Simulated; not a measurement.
La$_{2}$O$_{3}$:
```yaml
crystal:
  lattice:
    - [3.94053, 0.00000, 0.00000]
    - [-1.97027, 3.41260, 0.00000]
    - [0.00000, 0.00000, 6.18801]
  atoms:
    - { symbol: La, position: [0.66667, 0.33333, 0.75263] }
    - { symbol: La, position: [0.33333, 0.66667, 0.24737] }
    - { symbol: O, position: [0.66667, 0.33333, 0.35469] }
    - { symbol: O, position: [0.33333, 0.66667, 0.64531] }
    - { symbol: O, position: [0.00000, 0.00000, 0.00000] }
```

This is the PBE-relaxed structure.

Q: All from PBE (plane waves, PAW), unless another level is named. Predict the smallest direct gap on the standard path.

A: 3.97 eV.

Q: And the formation energy from the elements (no fitted shifts)?

A: -3.38 eV/atom.

Q: Next, the band gap?

A: 3.83 eV (indirect).

Q: Next, the conduction-band minimum?

A: at M (3 equivalent valleys).

Space group P-3m1 (La2O3 or Ni2Al3 type). The cell was relaxed with PBE under the symmetry of its start. The references are the lowest solids computed at this level, not always the standard phases (solids in place of the gases). Scalar-relativistic: spin–orbit coupling is off unless named, which matters more the heavier the elements.

Potentials: the earlier of the program's two PAW sets.
